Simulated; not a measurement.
CrCuO2 (delafossite type, space group R-3m)

```xyz
4
Lattice="1.4819 0.8556 5.6401 -1.4819 0.8556 5.6401 0.0000 -1.7111 5.6401" Properties=species:S:1:pos:R:3 pbc="T T T"
Cu     0.0000     0.0000     0.0000
Cr     0.0000     0.0000     8.4602
O      0.0000     0.0000     1.8295
O      0.0000     0.0000    15.0910
```

Scan: atom 1 (Cu, nearest neighbour O at 1.829 Å; its periodic images, 3.0 Å or more away, move with it) is displaced towards the nearest neighbour, direction (0.000, 0.000, -1.000) in Cartesian axes, by s. The other atoms stay.

Method: PBEsol (plane waves to 420 eV, PAW, scalar-relativistic). k mesh 10×10×10 (Γ-centred), Fermi-Dirac smearing 0.05 eV. The energy includes the smearing's −TS. Left out: 2 of 11 points, with atoms too close for the PAW data. CrCuO2 is run spin-polarised and with no Hubbard U. CrCuO2 was relaxed with its symmetry unable to fall. Relaxed CrCuO2 ends ferromagnetic. The magnetic order is the one the run started from; other orders were not tried. ΔE is measured from the undisplaced structure.

```json
[
 {"s (Å)": "-0.296", "moment (μB/cell)": "3.00", "ΔE (eV/cell)": "1.427"},
 {"s (Å)": "-0.222", "moment (μB/cell)": "3.00", "ΔE (eV/cell)": "?"},
 {"s (Å)": "-0.148", "moment (μB/cell)": "3.00", "ΔE (eV/cell)": "?"},
 {"s (Å)": "-0.074", "moment (μB/cell)": "3.00", "ΔE (eV/cell)": "?"},
 {"s (Å)": "0.000", "moment (μB/cell)": "3.00", "ΔE (eV/cell)": "0.000"},
 {"s (Å)": "0.074", "moment (μB/cell)": "3.00", "ΔE (eV/cell)": "?"},
 {"s (Å)": "0.148", "moment (μB/cell)": "3.00", "ΔE (eV/cell)": "?"},
 {"s (Å)": "0.222", "moment (μB/cell)": "3.00", "ΔE (eV/cell)": "?"},
 {"s (Å)": "0.296", "moment (μB/cell)": "3.00", "ΔE (eV/cell)": "1.427"}
]
```

Complete the blanks.


- -0.222, ΔE (eV/cell): 0.735
- -0.148, ΔE (eV/cell): 0.306
- -0.074, ΔE (eV/cell): 0.073
- 0.074, ΔE (eV/cell): 0.073
- 0.148, ΔE (eV/cell): 0.306
- 0.222, ΔE (eV/cell): 0.735

(For displaced atoms, the force is minus the slope of the energy, and its curvature is a force constant, which sets phonon frequencies.)
